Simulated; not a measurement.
Polymorphs of RuF₅

The calculation used an electronic-structure code, DFT PBE, scalar-relativistic, plane waves, PAW. Settings: cutoff 420 eV, Γ-centred meshes spaced at most about 0.3 Å⁻¹, and about 0.25 Å⁻¹ or finer for metals (2π included), Gaussian smearing. Spin is collinear.

Energies over the elements count from the elements' standard structures at the same level (F₂ as a molecule), with no fitted energy shifts.

Temperature and zero-point effects are left out. Larger cells and other orderings weren't all tried, so the list isn't exhaustive. Kohn–Sham gaps at this level usually fall short of measured ones. The magnetic state reached may not be the lowest.

Invented guesses were relaxed alike, and ends that match in structure, energy and magnetic state were merged. ΔE counts from the first row. Coordination counts F atoms around Ru (those within 1.25 times the shortest such distance or 1.15 times the sum of covalent radii, 1.27 where that leaves under three; a plus sign parts nearer from farther groups; the shortest distance is added where it exceeds 1.18 times the sum of covalent radii). The ends were matched against large subsets of the Crystallography Open Database and the Materials Project, so a missing match doesn't prove that a structure is unreported.

```tsv
#	reached from	type and space group	atoms	Å³/atom	coordination	ΔE (meV/atom)	gap on mesh (eV)	moments	in databases
1	a cell proposed by chemical analogy	I4/m (No. 87)	6	17.4	Ru 6	0	0.14	parallel, 1.4 μB	no match
2	random cell	P4/mmm (No. 123)	6	30.4	Ru 6	6	0.16	parallel, 1.4 μB	no match
3	random cell	P6/mmm (No. 191)	6	18.9	Ru 2+6	551	0.00	parallel, 1.6 μB	no match
4	random cell	P4/mmm (No. 123)	6	20.5	Ru 2+4	584	0.00	parallel, 1.6 μB	no match
5	random cell	P6/mmm (No. 191)	6	10.3	Ru 2	1257	0.00	parallel, 2.7 μB	no match
6	SmFe5 type (P6/mmm)	P6/mmm (No. 191)	6	12.4	Ru 6	1497	0.00	parallel, 3.4 μB	no match
7	ZrNi5 type (F-43m)	F-43m (No. 216)	6	10.4	Ru 16 from 2.6 Å	1590	0.00	opposed, unequal moments (Ru +3.8, F +0.3, F -0.4 μB)	no match
```

The lowest: Space group I4/m (No. 87), tetragonal, a = 7.257 Å, c = 3.970 Å. Ru is surrounded by 4 F at 1.85 Å and 2 F at 1.98 Å; F on a site of symmetry 4/m is surrounded by 2 Ru at 1.98 Å; F on a site of symmetry m has 1 Ru at 1.85 Å. Its energy over the elements is −1.644 eV/atom. Whether it is stable depends on the other phases of the system, which aren't compared here. The Crystallography Open Database (COD) lists this formula in space group No. 14, and no cell compared here matches those entries.

```
Ru F
1.0
    -3.62861    3.62861    1.98492
     3.62861   -3.62861    1.98492
     3.62861    3.62861   -1.98492
Ru F
1 5
Direct
  0.00000 0.00000 0.00000
  0.50000 0.50000 0.00000
  0.07031 0.75466 0.82496
  0.75466 0.92969 0.68435
  0.92969 0.24534 0.17504
  0.24534 0.07031 0.31565
```

The second: Space group P4/mmm (No. 123), tetragonal, a = 6.784 Å, c = 3.961 Å. Ru is surrounded by 4 F at 1.85 Å and 2 F at 1.98 Å; F on a site of symmetry 4/mmm is surrounded by 2 Ru at 1.98 Å; F on a site of symmetry m2m has 1 Ru at 1.85 Å. Counting F atoms around Ru, the first and the second both have Ru 6. Cells relaxed within their symmetry can be saddle points.

```cif
data_structure
_symmetry_space_group_name_H-M 'P4/mmm'
_symmetry_Int_Tables_number 123
_cell_length_a 6.7842
_cell_length_b 6.7842
_cell_length_c 3.9606
_cell_angle_alpha 90.000
_cell_angle_beta 90.000
_cell_angle_gamma 90.000
_cell_volume 182.29
loop_
_atom_site_label
_atom_site_type_symbol
_atom_site_symmetry_multiplicity
_atom_site_Wyckoff_symbol
_atom_site_fract_x
_atom_site_fract_y
_atom_site_fract_z
_atom_site_occupancy
Ru1 Ru 1 c 0.50000 0.50000 0.00000 1
F1 F 1 d 0.50000 0.50000 0.50000 1
F2 F 4 n 0.77297 0.50000 0.00000 1
```

Some structure types and database cells were kept out of the candidates from the start, so a known form may be missing.
